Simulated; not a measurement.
ZrGe2:
```yaml
crystal:
  lattice:
    - [4.32272, 0.00000, 0.00000]
    - [-2.16136, 3.74359, 0.00000]
    - [0.00000, 0.00000, 3.43404]
  atoms:
    - { symbol: Zr, position: [0.00000, 0.00000, 0.00000] }
    - { symbol: Ge, position: [0.33333, 0.66667, 0.50000] }
    - { symbol: Ge, position: [0.66667, 0.33333, 0.50000] }
```

Relaxed with PBEsol. Special points in fractions of this cell's reciprocal vectors: Γ (0.000, 0.000, 0.000); M (0.500, 0.000, 0.000); K (0.333, 0.333, 0.000); A (0.000, 0.000, 0.500); L (0.500, 0.000, 0.500); H (0.333, 0.333, 0.500).

Problem. List the band energies nearest the Fermi level at these points for the unnamed program at the PBEsol level (PAW).

Solution. In eV from the Fermi level; about four levels below and three above (degenerate sets whole), none deeper than 8.9 eV; points with the same levels are listed once.

```
k                          below                above
-  -----------------------------  -------------------
Γ  -4.19 -4.19 -3.96 -1.80 -0.11  0.87 0.87 1.52 1.52
M              -4.22 -3.52 -1.03       0.41 0.41 1.29
K        -0.31 -0.31 -0.17 -0.17       4.91 4.91 5.23
A        -2.09 -2.09 -0.41 -0.41       1.18 3.71 5.89
L        -4.76 -3.97 -3.95 -0.48       1.32 1.54 2.41
H              -4.53 -3.74 -3.74       0.47 0.70 0.70
```

Space group P6/mmm. A made-up cell: these elements were put on the sites of a structure type; neither database checked (COD, Materials Project) lists it. COD files the formula under space group No. 63, so this cell is another polymorph or a model. Its standing as an ambient phase is unchecked. The PBEsol relaxation kept the symmetry of its start; of distortions, only those at the zone centre were tested. The run is not spin-polarised. Spin–orbit coupling is left out wherever it is not named.

Potentials: the earlier of the program's two PAW sets. The files were generated under PBE; for other functionals the program regenerates the frozen cores, and for LDA and PBEsol the local potential too.
